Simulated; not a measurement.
Input file for the unnamed code:

Unnamed-code input:
```yaml
crystal:
  lattice:
    - [0.0, 6.1291041181, 11.7734195297]
    - [4.9836338413, 0.0, 11.7734195297]
    - [4.9836338413, 6.1291041181, 0.0]
  atoms:
    - { symbol: S, position: [0.8833703016, 0.7586813267, 0.7805952938] }
    - { symbol: S, position: [0.7586813267, 0.8833703016, 0.5773530778] }
    - { symbol: S, position: [0.5773530778, 0.7805952938, 0.7586813267] }
    - { symbol: S, position: [0.7805952938, 0.5773530778, 0.8833703016] }
    - { symbol: S, position: [0.3666296984, 0.4913186733, 0.4694047062] }
    - { symbol: S, position: [0.4913186733, 0.3666296984, 0.6726469222] }
    - { symbol: S, position: [0.6726469222, 0.4694047062, 0.4913186733] }
    - { symbol: S, position: [0.4694047062, 0.6726469222, 0.3666296984] }
    - { symbol: S, position: [0.8136148708, 0.9388249236, 0.9105880761] }
    - { symbol: S, position: [0.9388249236, 0.8136148708, 0.3369721295] }
    - { symbol: S, position: [0.3369721295, 0.9105880761, 0.9388249236] }
    - { symbol: S, position: [0.9105880761, 0.3369721295, 0.8136148708] }
    - { symbol: S, position: [0.4363851292, 0.3111750764, 0.3394119239] }
    - { symbol: S, position: [0.3111750764, 0.4363851292, 0.9130278705] }
    - { symbol: S, position: [0.9130278705, 0.3394119239, 0.3111750764] }
    - { symbol: S, position: [0.3394119239, 0.9130278705, 0.4363851292] }
    - { symbol: S, position: [0.0216732987, 0.8818320052, 0.8059292324] }
    - { symbol: S, position: [0.8818320052, 0.0216732987, 0.2905654636] }
    - { symbol: S, position: [0.2905654636, 0.8059292324, 0.8818320052] }
    - { symbol: S, position: [0.8059292324, 0.2905654636, 0.0216732987] }
    - { symbol: S, position: [0.2283267013, 0.3681679948, 0.4440707676] }
    - { symbol: S, position: [0.3681679948, 0.2283267013, 0.9594345364] }
    - { symbol: S, position: [0.9594345364, 0.4440707676, 0.3681679948] }
    - { symbol: S, position: [0.4440707676, 0.9594345364, 0.2283267013] }
    - { symbol: S, position: [0.9511605051, 0.0647938185, 0.6213329933] }
    - { symbol: S, position: [0.0647938185, 0.9511605051, 0.3627126831] }
    - { symbol: S, position: [0.3627126831, 0.6213329933, 0.0647938185] }
    - { symbol: S, position: [0.6213329933, 0.3627126831, 0.9511605051] }
    - { symbol: S, position: [0.2988394949, 0.1852061815, 0.6286670067] }
    - { symbol: S, position: [0.1852061815, 0.2988394949, 0.8872873169] }
    - { symbol: S, position: [0.8872873169, 0.6286670067, 0.1852061815] }
    - { symbol: S, position: [0.6286670067, 0.8872873169, 0.2988394949] }
kpoints:
  mp_grid: { grid: [4, 4, 4] }
basis: { xc_grid: 2 }
hamiltonian:
  xc: lda
  pseudopotentials: { kind: paw }
scf:
  occupations: { method: gaussian, width: 0.01 }
relax:
  f_tol: 0.01
  max_steps: 60
  cell: { stress_tol: 0.008 }
output: { eigenvalues: true }
```

Output (shortened):

```
Relaxation: its limit of steps is 60 (relax.max_steps)
Pseudopotentials: kind: paw
Pseudopotential: S, paw, valence charge 6
Functional definition: SPW92
Crystal: 32 atoms, lattice volume = 719.243 Å³
Basis set: ecut = 420 eV, 14063 PW (Γ), exchange–correlation on 180×180×108 points (8 copies of the dense FFT grid, shifted against one another)
Bands: 128, of which v1, the nominal top of the filled ones, is band 96 counted from 1 (95 counted from 0)
Symmetry: 8 space group operations
Space group: Fddd (ITA 70), of the structure as read, at distance tolerance 9.0e-5 Å
k-points: 18 of 64
PAW frozen core: S, regenerated for the run's functional, and the local potential with it
Initial wavefunctions: pseudopotential atomic-orbital guess
Eigensolver: davidson
Functional: x = slater, c = lda
all-band conjugate gradients solve this SCF's bands
SCF 1 converged in 8 iterations: F = -27823.751799 eV  dr2 = 1.71e-8
relax step   1: F+E_penalty+E_count = -27823.75179944 eV  Δ(F+E_penalty+E_count) = +0.000e0 eV  max|allowed force component| = 9.818e-3 eV/Å  Δτ_max = 0.0000 Å  P = +0.006 GPa  Ω = 719.243 Å³  (8 SCF iters, dr2 threshold 1.00e-7 eV, accepted)
density extrapolation: transplant  |δρ|_rms = 3.306e-2 e/Å³  SAD shift = 1.551e-3 e/Å³
Crystal: 32 atoms, lattice volume = 719.183 Å³
Initial density: handed on by an earlier stage of this run
Initial wavefunctions: those handed on with the density
SCF 2 converged in 6 iterations: F = -27823.751842 eV  dr2 = 1.56e-10
relax step   2: F+E_penalty+E_count = -27823.75184153 eV  Δ(F+E_penalty+E_count) = -4.209e-5 eV  max|allowed force component| = 5.366e-3 eV/Å  Δτ_max = 0.0039 Å  P = +0.001 GPa  Ω = 719.183 Å³  energy of the carried Pulay correction = +5.381e-6 eV  (6 SCF …
density extrapolation: transplant  |δρ|_rms = 3.306e-2 e/Å³  SAD shift = 7.722e-4 e/Å³
Crystal: 32 atoms, lattice volume = 719.282 Å³
SCF 3 converged in 6 iterations: F = -27823.751879 eV  dr2 = 2.51e-11
relax step   3: F+E_penalty+E_count = -27823.75187874 eV  Δ(F+E_penalty+E_count) = -3.722e-5 eV  max|allowed force component| = 4.466e-3 eV/Å  Δτ_max = 0.0019 Å  P = -0.001 GPa  Ω = 719.282 Å³  energy of the carried Pulay correction = -3.543e-6 eV  (6 SCF …
Crystal: 32 atoms, lattice volume = 719.282 Å³
Initial wavefunctions: pseudopotential atomic-orbital guess (no wavefunctions were taken with the density)
SCF 4 converged in 10 iterations: F = -27823.751882 eV  dr2 = 6.63e-17
relax step   4: F+E_penalty+E_count = -27823.75188190 eV  Δ(F+E_penalty+E_count) = -3.158e-6 eV  max|allowed force component| = 4.465e-3 eV/Å  Δτ_max = 0.0000 Å  P = -0.001 GPa  Ω = 719.282 Å³  stress off target by 7.03e-3 GPa  SCF on the basis re-selected at …
SCF converged after 10 iterations
Stability not checked: this state was not tested for a lower state beside it, because too few of the mixer's solves of this state at the end of the SCF gave a …
Free energy (F): -27823.751882 eV
Harris-Foulkes:  -27823.751882 eV  (|F-HF|=1.82e-11)
Internal energy: -27823.751882 eV  (E = F + TS)
E sigma→0 (E₀):  -27823.751882 eV
Fermi energy:    5.027278 eV
--- Per-component energies (eV) ---
  E_band       = -443.643803
  E_kinetic    = 3413.265739
  E_local      = -4841.056291  (includes V_loc(G=0)·N_el)
  E_nonlocal   = 961.691504
  E_hartree    = 1493.829718
  E_xc         = -3064.353475
  E_vxc        = -2786.925719  (∫ρ·V_xc dr)
  E_paw        = -18201.406278  (= ΣΔE_a)
  E_vpaw       = -178.278522  (= ΣTr[D̂ρ^β])
  E_aug_tail   = 0.000049  (compensation charges beyond the density's cutoff)
  E_ewald      = -7590.625170
  E_core_change = 4.902321  (= ΣΔE_core)
  E_smearing   =  0.000000  (= −TS)
  E_closure    =  0.000000  (closes the sum)
  Σ components = -27823.751882   (vs F -27823.751882, Δ=0.00e0)
--- Forces (eV/Å), atoms counted from 1 ---
  atom   1  S     -0.00054265     0.00083682     0.00061187
  atom   2  S      0.00054265    -0.00083682     0.00061187
  atom   3  S     -0.00054265    -0.00083682    -0.00061187
  atom   4  S      0.00054265     0.00083682    -0.00061187
  atom   5  S      0.00054265    -0.00083682    -0.00061187
  atom   6  S     -0.00054265     0.00083682    -0.00061187
  atom   7  S      0.00054265     0.00083682     0.00061187
  atom   8  S     -0.00054265    -0.00083682     0.00061187
  atom   9  S      0.00060275     0.00063529     0.00203005
  atom  10  S     -0.00060275    -0.00063529     0.00203005
  atom  11  S      0.00060275    -0.00063529    -0.00203005
  atom  12  S     -0.00060275     0.00063529    -0.00203005
  atom  13  S     -0.00060275    -0.00063529    -0.00203005
  atom  14  S      0.00060275     0.00063529    -0.00203005
  atom  15  S     -0.00060275     0.00063529     0.00203005
  atom  16  S      0.00060275    -0.00063529     0.00203005
  atom  17  S     -0.00052245     0.00187418    -0.00425915
  atom  18  S      0.00052245    -0.00187418    -0.00425915
  atom  19  S     -0.00052245    -0.00187418     0.00425915
  atom  20  S      0.00052245     0.00187418     0.00425915
  atom  21  S      0.00052245    -0.00187418     0.00425915
  atom  22  S     -0.00052245     0.00187418     0.00425915
  atom  23  S      0.00052245     0.00187418    -0.00425915
  atom  24  S     -0.00052245    -0.00187418    -0.00425915
  atom  25  S     -0.00446541    -0.00368561     0.00258715
  atom  26  S      0.00446541     0.00368561     0.00258715
  atom  27  S     -0.00446541     0.00368561    -0.00258715
  atom  28  S      0.00446541    -0.00368561    -0.00258715
  atom  29  S      0.00446541     0.00368561    -0.00258715
  atom  30  S     -0.00446541    -0.00368561    -0.00258715
  atom  31  S      0.00446541    -0.00368561     0.00258715
  atom  32  S     -0.00446541     0.00368561     0.00258715
  max |Σ_I F_I| component: 6.07e-18 eV/Å
--- Stress (GPa, compression-positive) ---
       -0.007032       0.000000       0.000000
        0.000000       0.005578       0.000000
        0.000000       0.000000      -0.001822
  P = ⅓ Tr σ = -0.0011 GPa (-0.011 kbar)
  The stress holds the Pulay correction. Without it, at fixed plane waves, as pw.x and ABINIT print it: P = -0.0155 GPa
  The stress includes an estimate of the error left by incomplete SCF convergence (largest component  0.0000 GPa; it does not cover the PAW one-centre terms).
--- Band table (eV; the first three rows and the last of 18) ---
  k-point 0: bands = ["-12.5949", "-12.2728", "-12.2457", "-12.2351", "-11.7355", "-11.5322", "-11.5185", "-11.4939", "-11.4241", "-11.4154", "-11.3892", "-11.3116", "-9.4409", "-9.4365", "-9.4001", "-9.3701", "-9.3627", "-9.3563", "-9.3298", "-9.3212", …
  k-point 1: bands = ["-12.5390", "-12.2943", "-12.2700", "-12.2262", "-11.6940", "-11.6202", "-11.5134", "-11.4592", "-11.4459", "-11.4168", "-11.3967", "-11.3434", "-9.4827", "-9.4507", "-9.3867", "-9.3720", "-9.3415", "-9.3341", "-9.3077", "-9.2648", …
  k-point 2: bands = ["-12.4249", "-12.3705", "-12.3062", "-12.2128", "-11.7104", "-11.5353", "-11.5327", "-11.4864", "-11.4639", "-11.4597", "-11.4134", "-11.3524", "-9.5204", "-9.4598", "-9.3741", "-9.3711", "-9.3298", "-9.3030", "-9.2803", "-9.2236", …
  k-point 17: bands = ["-12.4803", "-12.4803", "-12.2220", "-12.2220", "-11.5258", "-11.5258", "-11.5140", "-11.5140", "-11.4415", "-11.4415", "-11.4020", "-11.4020", "-9.4332", "-9.4332", "-9.4027", "-9.4027", "-9.3400", "-9.3400", "-9.3386", "-9.3386", …
  band table: 128 of 128 bands, residual norms ≤ 1.0e-3 eV
--- Relaxed structure (3 steps of the walk, 3 accepted, 1 SCFs on fresh bases) ---
  F+E_penalty+E_count = -27823.75188190 eV   max|allowed force component| = 4.465e-3 eV/Å   (the final SCF, on the basis selected at the relaxed cell)
to start a new deck from the relaxed geometry:
  cell:  # Å, volume = 719.2822 Å³
    - [0.0, 6.12890069793523, 11.774365154452884]
    - [4.983669202776177, 0.0, 11.774365154452884]
    - [4.983669202776177, 6.12890069793523, 0.0]
  atoms:
    - { symbol: S, position: [0.8832523555634575, 0.7586285934709496, 0.7807041205784657] }
    - { symbol: S, position: [0.7586285934709496, 0.8832523555634575, 0.5774149303871268] }
    - { symbol: S, position: [0.577414930387127, 0.7807041205784659, 0.7586285934709494] }
    - { symbol: S, position: [0.7807041205784659, 0.577414930387127, 0.8832523555634573] }
    - { symbol: S, position: [0.3667476444365424, 0.4913714065290504, 0.4692958794215341] }
    - { symbol: S, position: [0.49137140652905037, 0.36674764443654245, 0.672585069612873] }
    - { symbol: S, position: [0.672585069612873, 0.4692958794215342, 0.4913714065290503] }
    - { symbol: S, position: [0.46929587942153417, 0.6725850696128731, 0.3667476444365424] }
    - { symbol: S, position: [0.8137404897397472, 0.9386247723531512, 0.9105849938890292] }
    - { symbol: S, position: [0.9386247723531516, 0.8137404897397469, 0.3370497440180721] }
    - { symbol: S, position: [0.3370497440180724, 0.9105849938890291, 0.9386247723531514] }
    - { symbol: S, position: [0.9105849938890295, 0.3370497440180721, 0.813740489739747] }
    - { symbol: S, position: [0.43625951026025295, 0.3113752276468485, 0.3394150061109707] }
    - { symbol: S, position: [0.3113752276468486, 0.43625951026025284, 0.9129502559819276] }
    - { symbol: S, position: [0.9129502559819278, 0.3394150061109707, 0.31137522764684855] }
    - { symbol: S, position: [0.3394150061109708, 0.9129502559819276, 0.4362595102602528] }
    - { symbol: S, position: [0.021841306207306233, 0.8815496307700232, 0.8058880453264587] }
    - { symbol: S, position: [0.8815496307700234, 0.021841306207306177, 0.2907210176962118] }
    - { symbol: S, position: [0.29072101769621184, 0.8058880453264587, 0.8815496307700232] }
    - { symbol: S, position: [0.8058880453264587, 0.2907210176962118, 0.021841306207306177] }
    - { symbol: S, position: [0.22815869379269382, 0.36845036922997654, 0.44411195467354125] }
    - { symbol: S, position: [0.3684503692299764, 0.22815869379269393, 0.959278982303788] }
    - { symbol: S, position: [0.9592789823037882, 0.4441119546735415, 0.3684503692299764] }
    - { symbol: S, position: [0.44411195467354136, 0.9592789823037883, 0.2281586937926937] }
    - { symbol: S, position: [0.951189241940684, 0.06468409610683867, 0.62135779446394] }
    - { symbol: S, position: [0.06468409610683856, 0.9511892419406841, 0.3627688674885373] }
    - { symbol: S, position: [0.3627688674885373, 0.62135779446394, 0.06468409610683856] }
    - { symbol: S, position: [0.6213577944639399, 0.3627688674885374, 0.9511892419406839] }
    - { symbol: S, position: [0.298810758059316, 0.18531590389316122, 0.6286422055360601] }
    - { symbol: S, position: [0.18531590389316138, 0.29881075805931584, 0.8872311325114626] }
    - { symbol: S, position: [0.8872311325114626, 0.6286422055360601, 0.18531590389316122] }
    - { symbol: S, position: [0.6286422055360602, 0.8872311325114625, 0.2988107580593159] }
```

Cost: very roughly 10 core-minutes on shared cores.

The cell was relaxed with LDA under the symmetry of its start. A crystal of weakly bound molecules computed without a dispersion correction: the cell and the soft elastic constants depend strongly on that.

Potentials: the later of the program's two PAW sets.

The unnamed code is a plane-wave DFT program.
